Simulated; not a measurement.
Starting cell, ZnSnO3 (LiNbO3 type, space group R3c):

```
CELL_PARAMETERS angstrom
      2.67093     1.54206     4.73645
     -2.67093     1.54206     4.73645
      0.00000    -3.08413     4.73645
ATOMIC_POSITIONS crystal
  Zn 0.29375 0.29375 0.29375
  Zn 0.79375 0.79375 0.79375
  Sn 0.01220 0.01220 0.01220
  Sn 0.51220 0.51220 0.51220
  O  0.72372 0.11700 0.40362
  O  0.40362 0.72372 0.11700
  O  0.11700 0.40362 0.72372
  O  0.90362 0.61700 0.22372
  O  0.22372 0.90362 0.61700
  O  0.61700 0.22372 0.90362
```

The atoms are displaced by Q × the pattern below (from a DFPT mode at Γ, largest move 1; Q in Å), at fixed cell. It is one choice among 2 degenerate patterns.

| atom | x | y | z |
|---|---|---|---|
| Zn1 | -0.060 | -0.186 | 0.000 |
| Zn2 | 0.060 | -0.186 | 0.000 |
| Sn3 | -0.030 | -0.144 | 0.000 |
| Sn4 | 0.030 | -0.144 | 0.000 |
| O5 | -0.655 | 0.622 | 0.001 |
| O6 | -0.022 | 0.964 | -0.264 |
| O7 | -0.042 | 0.245 | 0.263 |
| O8 | 0.042 | 0.245 | 0.263 |
| O9 | 0.022 | 0.964 | -0.264 |
| O10 | 0.655 | 0.622 | 0.001 |

Method: PBE (plane waves to 420 eV, PAW, scalar-relativistic). k mesh 8×8×8 (Γ-centred), Fermi-Dirac smearing 0.05 eV. The energy includes the smearing's −TS. Stress and pressure are positive under compression. ZnSnO3 was placed on the LiNbO3 prototype, a structure it is known to take when made under high pressure. ZnSnO3 was relaxed with its symmetry unable to fall. The zero of ΔE is the undisplaced structure.

| Q (Å) | ΔE (meV/cell) | P (GPa) | −dE/dQ from forces (eV/Å) |
|---|---|---|---|
| -0.100 | 215.0 | 1.01 | 4.525 |
| -0.083 | 146.7 | 0.69 | 3.672 |
| -0.067 | 92.3 | 0.44 | 2.862 |
| -0.050 | 51.1 | 0.25 | 2.093 |
| -0.033 | 22.3 | 0.11 | 1.362 |
| -0.017 | 5.5 | 0.03 | 0.665 |
| 0.000 | 0.0 | 0.00 | 0.000 |
| 0.017 | 5.3 | 0.03 | -0.636 |
| 0.033 | 21.0 | 0.11 | -1.245 |
| 0.050 | 46.7 | 0.23 | -1.830 |
| 0.067 | 81.9 | 0.40 | -2.393 |
| 0.083 | 126.4 | 0.61 | -2.936 |
| 0.100 | 179.7 | 0.86 | -3.462 |

Read from the data:

- Energy at Q = 0.100 Å: 179.7 meV/cell
- Space group of the distorted cell: Cc (No. 9), lowered from R3c
- Symmetry of the curve: not even: the negative side lies higher at ±0.100 Å
- Shape of the curve: a single well with its minimum at or next to zero displacement
- Harmonic wavenumber from the curvature (finite differences): 383 cm⁻¹

(A displaced cell: forces are minus the slopes of the energy, force constants its curvatures, and phonons follow from these.)
